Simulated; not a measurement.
An unnamed-code run. Input:

Unnamed-code input:
```yaml
crystal:
  lattice:
    - [0.0, 2.7178839738, 2.7178839738]
    - [2.7178839738, 0.0, 2.7178839738]
    - [2.7178839738, 2.7178839738, 0.0]
  atoms:
    - { symbol: Ca, position: [0.0, 0.0, 0.0] }
kpoints:
  mp_grid: { grid: [13, 13, 13] }
basis: { xc_grid: 2 }
hamiltonian:
  xc: pbe
  dispersion: d3bj
  pseudopotentials: { paw: { folder: ./paw }, kind: paw }
scf:
  occupations: { method: gaussian, width: 0.1 }
relax:
  f_tol: 0.01
  max_steps: 60
  cell: { stress_tol: 0.004 }
output: { eigenvalues: true }
```

Output (shortened):

```
Relaxation: its limit of steps is 60 (relax.max_steps)
Pseudopotentials: kind: paw
Pseudopotential: Ca, paw, valence charge 10
Functional definition: PBE
Crystal: 1 atoms, lattice volume = 40.153 Å³
Basis set: ecut = 420 eV, 749 PW (Γ), exchange–correlation on 54×54×54 points (8 copies of the dense FFT grid, shifted against one another)
Bands: 9, of which v1, the nominal top of the filled ones, is band 5 counted from 1 (4 counted from 0)
Symmetry: 48 space group operations
Space group: Fm-3m (ITA 225), of the structure as read, at distance tolerance 3.4e-5 Å
k-points: 84 of 2197
Initial density: superposition of atomic densities (chi_scale 0.1, normalization cell)
Initial wavefunctions: pseudopotential atomic-orbital guess
Eigensolver: davidson
Functional: x = pbe(κ = 0.804, μ = 0.2195149727645171), c = pbe(β = 0.06672455060314922)
SCF iter   1: F=—  HF=-1817.098042 eV  |F-HF|=—  |Δ(HF+E_count)|=         —  Δρ=7.54e-3  dr2=2.11e-2  ethr=3.10e-3  ⟨swp⟩=5.8  Hψ=6039  notcnv=0
all-band conjugate gradients solve this SCF's bands
preconditioner: auto → none
SCF iter   2: F=—  HF=-1817.098275 eV  |F-HF|=—  |Δ(HF+E_count)|=   2.32e-4  Δρ=4.77e-3  dr2=9.31e-3  ethr=2.11e-4  ⟨swp⟩=2.0  Hψ=1663  notcnv=0
SCF iter   3: F=—  HF=-1817.100468 eV  |F-HF|=—  |Δ(HF+E_count)|=   2.19e-3  Δρ=7.23e-4  dr2=2.59e-4  ethr=9.31e-5  ⟨swp⟩=1.0  Hψ=764  notcnv=0
SCF iter   4: F=—  HF=-1817.100434 eV  |F-HF|=—  |Δ(HF+E_count)|=   3.44e-5  Δρ=9.86e-5  dr2=2.58e-6  ethr=2.59e-6  ⟨swp⟩=2.1  Hψ=1168  notcnv=0
SCF iter   5: F=—  HF=-1817.100434 eV  |F-HF|=—  |Δ(HF+E_count)|=   3.93e-8  Δρ=1.13e-5  dr2=3.26e-8  ethr=1.00e-9  ⟨swp⟩=3.6  Hψ=3995  notcnv=0
SCF iter   6: F=-1817.100434 eV  HF=-1817.100434 eV  |F-HF|=7.96e-11  |Δ(HF+E_count)|=   9.73e-9  Δρ=6.90e-7  dr2=1.74e-10  ethr=3.26e-10  ⟨swp⟩=2.0  Hψ=2586  notcnv=0
SCF 1 converged in 6 iterations: F = -1817.100434 eV  dr2 = 1.74e-10
relax step   1: F+E_penalty+E_count = -1817.10043368 eV  Δ(F+E_penalty+E_count) = +0.000e0 eV  max|allowed force component| = 0.000e0 eV/Å  Δτ_max = 0.0000 Å  P = -0.010 GPa  Ω = 40.153 Å³  (6 SCF iters, dr2 threshold 1.00e-7 eV, accepted)
density extrapolation: transplant  |δρ|_rms = 7.466e-3 e/Å³  SAD shift = 1.228e-4 e/Å³
Crystal: 1 atoms, lattice volume = 40.144 Å³
Initial density: handed on by an earlier stage of this run
Initial wavefunctions: those handed on with the density
iter 1 solved again at ethr=6.71e-11 eV; its pass at ethr=3.10e-3 eV (dr2=6.71e-9 eV) is discarded
SCF iter   1: F=—  HF=-1817.100434 eV  |F-HF|=—  |Δ(HF+E_count)|=         —  Δρ=3.54e-6  dr2=6.28e-9  ethr=6.71e-11  ⟨swp⟩=2.1  Hψ=6153  notcnv=0
preconditioner: auto → none
SCF iter   2: F=—  HF=-1817.100434 eV  |F-HF|=—  |Δ(HF+E_count)|=   7.86e-7  Δρ=1.92e-6  dr2=1.56e-9  ethr=6.28e-11  ⟨swp⟩=1.0  Hψ=756  notcnv=0
SCF iter   3: F=-1817.100434 eV  HF=-1817.100434 eV  |F-HF|=1.80e-11  |Δ(HF+E_count)|=  4.50e-10  Δρ=2.96e-7  dr2=3.14e-11  ethr=2.36e-12  ⟨swp⟩=3.0  Hψ=2670  notcnv=0
SCF 2 converged in 3 iterations: F = -1817.100434 eV  dr2 = 3.14e-11
relax step   2: F+E_penalty+E_count = -1817.10043430 eV  Δ(F+E_penalty+E_count) = -6.174e-7 eV  max|allowed force component| = 0.000e0 eV/Å  Δτ_max = 0.0000 Å  P = -0.005 GPa  Ω = 40.144 Å³  energy of the carried Pulay correction = +1.598e-7 eV  (3 SCF iters, dr2 threshold 2.36e-10 eV, accepted)
density extrapolation: transplant  |δρ|_rms = 7.467e-3 e/Å³  SAD shift = 1.454e-4 e/Å³
Crystal: 1 atoms, lattice volume = 40.132 Å³
iter 1 solved again at ethr=1.08e-10 eV; its pass at ethr=3.10e-3 eV (dr2=1.08e-8 eV) is discarded
SCF iter   1: F=—  HF=-1817.100434 eV  |F-HF|=—  |Δ(HF+E_count)|=         —  Δρ=4.31e-6  dr2=1.04e-8  ethr=1.08e-10  ⟨swp⟩=2.1  Hψ=6152  notcnv=0
preconditioner: auto → none
SCF iter   2: F=—  HF=-1817.100435 eV  |F-HF|=—  |Δ(HF+E_count)|=   7.81e-7  Δρ=2.30e-6  dr2=2.29e-9  ethr=1.04e-10  ⟨swp⟩=2.0  Hψ=1016  notcnv=0
SCF iter   3: F=-1817.100435 eV  HF=-1817.100435 eV  |F-HF|=1.00e-11  |Δ(HF+E_count)|=  4.63e-10  Δρ=3.73e-7  dr2=6.08e-11  ethr=1.00e-12  ⟨swp⟩=3.1  Hψ=2703  notcnv=0
SCF 3 converged in 3 iterations: F = -1817.100435 eV  dr2 = 6.08e-11
relax step   3: F+E_penalty+E_count = -1817.10043468 eV  Δ(F+E_penalty+E_count) = -3.789e-7 eV  max|allowed force component| = 0.000e0 eV/Å  Δτ_max = 0.0000 Å  P = +0.000 GPa  Ω = 40.132 Å³  energy of the carried Pulay correction = +3.490e-7 eV  (3 SCF iters, dr2 threshold 6.95e-11 eV, accepted)
Crystal: 1 atoms, lattice volume = 40.132 Å³
Initial wavefunctions: pseudopotential atomic-orbital guess (no wavefunctions were taken with the density)
iter 1 solved again at ethr=1.96e-8 eV; its pass at ethr=3.10e-3 eV (dr2=1.96e-6 eV) is discarded
SCF iter   1: F=—  HF=-1817.100433 eV  |F-HF|=—  |Δ(HF+E_count)|=         —  Δρ=6.79e-7  dr2=7.12e-11  ethr=1.96e-8  ⟨swp⟩=3.1  Hψ=8555  notcnv=0
preconditioner: auto → none
SCF iter   2: F=—  HF=-1817.100434 eV  |F-HF|=—  |Δ(HF+E_count)|=   1.08e-6  Δρ=3.39e-7  dr2=1.72e-11  ethr=7.12e-13 (applied; sched 1.00e-12)  ⟨swp⟩=2.7  Hψ=1254  notcnv=0
SCF iter   3: F=—  HF=-1817.100434 eV  |F-HF|=—  |Δ(HF+E_count)|=  4.55e-12  Δρ=8.02e-8  dr2=2.27e-12  ethr=1.72e-13 (applied; sched 1.00e-12)  ⟨swp⟩=2.0  Hψ=1142  notcnv=0
SCF iter   4: F=—  HF=-1817.100434 eV  |F-HF|=—  |Δ(HF+E_count)|=  1.36e-12  Δρ=3.48e-8  dr2=4.00e-13  ethr=2.27e-14 (applied; sched 1.00e-12)  ⟨swp⟩=2.4  Hψ=1186  notcnv=0
SCF iter   5: F=-1817.100434 eV  HF=-1817.100434 eV  |F-HF|=2.27e-13  |Δ(HF+E_count)|=  2.27e-13  Δρ=1.02e-8  dr2=3.67e-14  ethr=1.00e-12  ⟨swp⟩=4.0  Hψ=2067  notcnv=0
SCF 4 converged in 5 iterations: F = -1817.100434 eV  dr2 = 3.67e-14
relax step   4: F+E_penalty+E_count = -1817.10043411 eV  Δ(F+E_penalty+E_count) = +5.738e-7 eV  max|allowed force component| = 0.000e0 eV/Å  Δτ_max = 0.0000 Å  P = +0.000 GPa  Ω = 40.132 Å³  stress off target by 1.27e-5 GPa  SCF on the basis re-selected at this cell (its energy is not comparable with the rows above)  (5 SCF iters)
basis re-selected at this cell: Δ(F+E_penalty+E_count) = +5.738e-7 eV, ΔP =  0.000 GPa vs the last step
SCF converged after 5 iterations
Stability not checked (too_few_readings)
Free energy (F): -1817.100434 eV
Harris-Foulkes:  -1817.100434 eV  (|F-HF|=2.27e-13)
Internal energy: -1817.092670 eV  (E = F + TS)
E sigma→0 (E₀):  -1817.096552 eV
Entropy (-TS):   -0.007764 eV (-7.764 meV/atom)
Fermi energy:    5.319617 eV
--- Per-component energies (eV) ---
  E_band       = -170.680037
  E_kinetic    = 252.100549
  E_local      = -836.075979  (includes V_loc(G=0)·N_el)
  E_nonlocal   = 90.320937
  E_hartree    = 276.212833
  E_xc         = -126.737502
  E_vxc        = -157.225161  (∫ρ·V_xc dr)
  E_paw        = -865.287169  (= ΣΔE_a)
  E_vpaw       = -72.226050  (= ΣTr[D̂ρ^β])
  E_aug_tail   = -0.000005  (compensation charges beyond the density's cutoff)
  E_ewald      = -607.385063
  E_disp       = -0.241272  (pairwise vdW)
  E_smearing   = -0.007764  (= −TS)
  E_closure    = 0.000000  (closes the sum)
  Σ components = -1817.100434   (vs F -1817.100434, Δ=0.00e0)
  [band-id]    e_kinetic+e_local+e_nonlocal+2·e_hartree+e_vxc+e_vpaw+e_augmentation_tail = -170.680043   (vs E_band -170.680037, Δ=-5.92e-6)
--- Forces (eV/Å), atoms counted from 1 ---
  atom   1  Ca     0.00000000     0.00000000     0.00000000
  max |Σ_I F_I| component: 0.0 eV/Å
--- Stress (GPa, compression-positive) ---
        0.000013       0.000000       0.000000
        0.000000       0.000013       0.000000
        0.000000       0.000000       0.000013
  P = ⅓ Tr σ = 0.0000 GPa (0.000 kbar)
  The stress holds the Pulay correction. Without it, at fixed plane waves, as pw.x and ABINIT print it: P = -0.0026 GPa
  The stress includes an estimate of the error left by incomplete SCF convergence (largest component 0.0000 GPa).
--- Band table (eV; the first three rows and the last of 84) ---
  k-point 0: bands = ["-36.5997", "-17.5069", "-17.5069", "-17.5069", "1.2067", "7.7178", "7.7178", "7.7178", "8.8494"]
  k-point 1: bands = ["-36.5988", "-17.5165", "-17.5082", "-17.5082", "1.3122", "7.6021", "7.7586", "7.7586", "8.8130"]
  k-point 2: bands = ["-36.5960", "-17.5432", "-17.5118", "-17.5118", "1.6221", "7.2959", "7.8459", "7.8459", "8.7551"]
  k-point 83: bands = ["-36.5771", "-17.6220", "-17.6082", "-17.5663", "5.4110", "6.0166", "6.0595", "8.0709", "9.6936"]
  band table: 9 of 9 bands, residual norms ≤ 1.0e-3 eV
--- Relaxed structure (3 steps of the walk, 3 accepted, 1 SCFs on fresh bases) ---
  F+E_penalty+E_count = -1817.10043411 eV   max|allowed force component| = 0.000e0 eV/Å   (the final SCF, on the basis selected at the relaxed cell)
to start a new deck from the relaxed geometry:
  cell:  # Å, volume = 40.1321 Å³
    - [0.0, 2.7174025380747064, 2.7174025380747064]
    - [2.7174025380747064, 0.0, 2.7174025380747064]
    - [2.7174025380747064, 2.7174025380747064, 0.0]
  atoms:
    - { symbol: Ca, position: [0.0, 0.0, 0.0] }
```

Cost: roughly 7 core-seconds on shared cores.

Symmetry was held in the PBE+D3(BJ) relaxation. The pairwise dispersion correction was not fitted to metals.

Potentials: the earlier of the program's two PAW sets.

The unnamed code is a plane-wave DFT program.
